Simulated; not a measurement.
K2S (anti-fluorite) was relaxed and computed twice (plane waves, PAW), once with PBEsol and once with r²SCAN.

```json
[
 {"": "cell", "run 1": "a = b = c = 7.3358 Å, α = β = γ = 90.00°", "run 2": "a = b = c = 7.4063 Å, α = β = γ = 90.00°"},
 {"": "gap (eV)", "run 1": "2.35", "run 2": "2.75"},
 {"": "ΔH_f (eV/atom)", "run 1": "-1.08", "run 2": "-1.26"},
 {"": "B₀ by P(V) fit (GPa)", "run 1": "20.0", "run 2": "20.2"},
 {"": "K_Hill (GPa)", "run 1": "20.1", "run 2": "20.2"},
 {"": "G_Hill (GPa)", "run 1": "10.1", "run 2": "9.8"},
 {"": "ε∞", "run 1": "3.16", "run 2": "2.91"},
 {"": "electron conductivity mass (mₑ)", "run 1": "0.35", "run 2": "0.37"},
 {"": "Θ_D (K)", "run 1": "241", "run 2": "240"}
]
```

Task: Which run used which functional?

Result: Run 1 is PBEsol, run 2 is r²SCAN.

All cells were relaxed under the symmetry of their starts (and spin orders); stability against distortions was not tested throughout.

Potentials: the later of the program's two PAW sets.

The program is a plane-wave DFT code.

Formation energies count from the lowest solids of the elements computed at the same level, not from gases.
